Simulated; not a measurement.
Theory: DFT PBE, scalar-relativistic, plane waves, PAW, and for the lanthanide a 4f-in-core norm-conserving potential. All cells share a 660 eV cutoff and Γ-centred k meshes spaced at most about 0.3 Å⁻¹ (2π included). No spin polarisation.

Each guess is relaxed in cell and atoms at zero pressure, on a coarse mesh first where it starts far from rest and then on a converged one. The steps can't lower the symmetry of the start, but it can rise. Energies are static (0 K, no zero-point motion).

Two unrelaxed guesses for RbNdF₄:

Guess 1.

```cif
data_structure
_symmetry_space_group_name_H-M 'P-6m2'
_symmetry_Int_Tables_number 187
_cell_length_a 5.5850
_cell_length_b 5.5850
_cell_length_c 4.4074
_cell_angle_alpha 90.000
_cell_angle_beta 90.000
_cell_angle_gamma 120.000
_cell_volume 119.06
loop_
_atom_site_label
_atom_site_type_symbol
_atom_site_symmetry_multiplicity
_atom_site_Wyckoff_symbol
_atom_site_fract_x
_atom_site_fract_y
_atom_site_fract_z
_atom_site_occupancy
Rb1 Rb 1 e 0.66667 0.33333 0.00000 1
Nd1 Nd 1 a 0.00000 0.00000 0.00000 1
F1 F 1 c 0.33333 0.66667 0.00000 1
F2 F 3 k 0.66472 0.83236 0.50000 1
```

Guess 2.

```cif
data_structure
_symmetry_space_group_name_H-M 'F-43m'
_symmetry_Int_Tables_number 216
_cell_length_a 7.5335
_cell_length_b 7.5335
_cell_length_c 7.5335
_cell_angle_alpha 90.000
_cell_angle_beta 90.000
_cell_angle_gamma 90.000
_cell_volume 427.56
loop_
_atom_site_label
_atom_site_type_symbol
_atom_site_symmetry_multiplicity
_atom_site_Wyckoff_symbol
_atom_site_fract_x
_atom_site_fract_y
_atom_site_fract_z
_atom_site_occupancy
Rb1 Rb 4 c 0.25000 0.25000 0.25000 1
Nd1 Nd 4 a 0.00000 0.00000 0.00000 1
F1 F 16 e 0.87616 0.37616 0.12384 1
```

**Question.** Do they relax into the same structure? If not, which is lower?

**Answer.** No. Guess 1 ends lower, by 0.64 eV/atom. Guess 1: P-6m2 at 19.8 Å³/atom → P-6m2 at 19.3 Å³/atom; Guess 2: F-43m at 17.8 Å³/atom → F-43m at 13.9 Å³/atom. Counting F atoms around Nd and Rb (those within 1.25 times the shortest such distance or 1.15 times the sum of covalent radii, 1.27 where that leaves under three; the shortest distance is added where it exceeds 1.18 times the sum of covalent radii), the end of guess 1 has Rb 15 from 3.5 Å, Nd 6 and the end of guess 2 has Rb 12, Nd 12. End of guess 1. Conventional cell: a = 6.047 Å, c = 3.652 Å. Rb has 15 F at 3.49–3.54 Å, 3 Nd at 3.49 Å and 2 Rb at 3.65 Å; Nd is surrounded by 6 F at 2.33 Å, 3 Rb at 3.49 Å and 3 F at 3.49 Å; around F on a site of symmetry -6m2 lie 6 F at 2.74 Å, 3 Rb at 3.49 Å and 3 Nd at 3.49 Å; 1 more site not described. End of guess 2. Conventional cell: a = 6.943 Å. Around Rb lie 12 F at 2.88 Å and 4 Nd at 3.01 Å; Nd is surrounded by 12 F at 2.88 Å and 4 Rb at 3.01 Å; around F lie 6 F at 2.43–2.48 Å, 3 Nd at 2.88 Å and 3 Rb at 2.88 Å.

Ends held by symmetry can be saddle points.

The lanthanide is trivalent by construction, without f bands, f moments or other valences.
